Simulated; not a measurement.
The relaxed structure here is a generated cell of SiC: the first start was made by placing the elements on the sites of a structure type, and the end was not matched to a known phase here, so it may be hypothetical. Known forms of SiC include space group No. 186, 216.

One stationary structure of SiC. Space group Pmmm (No. 47). Level of theory: r2SCAN (plane waves to 500 eV, PAW, scalar-relativistic).

```cif
data_C4Si4
_chemical_formula_sum 'Si4 C4'
_space_group_name_H-M_alt 'Pmmm'
_space_group_IT_number 47
_space_group_name_Hall '-P 2 2'
_cell_length_a 3.04873
_cell_length_b 4.74375
_cell_length_c 6.08782
_cell_angle_alpha 90.000
_cell_angle_beta 90.000
_cell_angle_gamma 90.000
loop_
_space_group_symop_operation_xyz
  'x, y, z'
  '-x, -y, -z'
  '-x, -y, z'
  'x, y, -z'
  'x, -y, -z'
  '-x, y, z'
  '-x, y, -z'
  'x, -y, z'
loop_
_atom_site_label
_atom_site_type_symbol
_atom_site_symmetry_multiplicity
_atom_site_Wyckoff_symbol
_atom_site_fract_x
_atom_site_fract_y
_atom_site_fract_z
_atom_site_occupancy
Si1 Si 2 s 0.50000 0.00000 0.19471 1
Si2 Si 1 e 0.00000 0.50000 0.00000 1
Si3 Si 1 g 0.00000 0.50000 0.50000 1
C1 C 4 u 0.00000 0.24946 0.25387 1
```

For SiC, the volume per atom is 11.01 Å³ and the band gap is no gap (metallic). The density of states at the Fermi level is about 0.27 states/eV/atom (0.05 eV Fermi–Dirac broadening, 15×10×8 k-mesh) and the shortest distances is C–Si 1.91 Å; C–C 2.37 Å; Si–Si 2.37 Å. The k-mesh is 15×10×8.

Band energies at high-symmetry points (eV from the Fermi level; labels of this space group; no spin-orbit coupling), from −5 eV up to 5.0 eV:

```json
[
 {"point": "Γ", "energies": "-3.59 -3.57 -3.16 -2.46 -0.44 -0.20 0.22 0.51 1.92 2.78 3.03 4.38 4.86"},
 {"point": "X", "energies": "-4.37 -4.22 -3.93 -2.68 -1.94 0.12 0.65 2.59 2.78 3.14 3.40 3.87 4.53"},
 {"point": "S", "energies": "-2.79 -2.75 -2.35 -2.34 -2.31 -1.77 -1.28 -0.75 1.92 4.59 4.95"},
 {"point": "Y", "energies": "-3.96 -3.87 -3.22 -2.68 -2.51 -2.31 -1.90 -1.78 -1.76 -0.84 -0.70 0.85 3.48 3.79"},
 {"point": "Z", "energies": "-3.37 -3.24 -3.19 -2.92 -1.67 0.06 0.20 1.73 1.87 2.24 2.59 3.10"},
 {"point": "U", "energies": "-4.43 -2.47 -2.16 -2.10 -1.64 -1.47 2.39 3.03 3.26 4.23"},
 {"point": "R", "energies": "-4.13 -3.71 -2.30 -2.02 -1.77 -1.64 -1.61 0.19 0.27 3.38"},
 {"point": "T", "energies": "-3.59 -3.49 -2.97 -2.79 -2.44 -2.08 -1.45 -1.31 0.55 3.08 3.37 3.98"}
]
```

No spin polarisation in the result.

The run could not lose the symmetry of its start, so the end can be a saddle point.

It was reached from a disturbed copy of a P4₂/mmc (No. 131) cell, against which it lies -0.06 eV/atom.
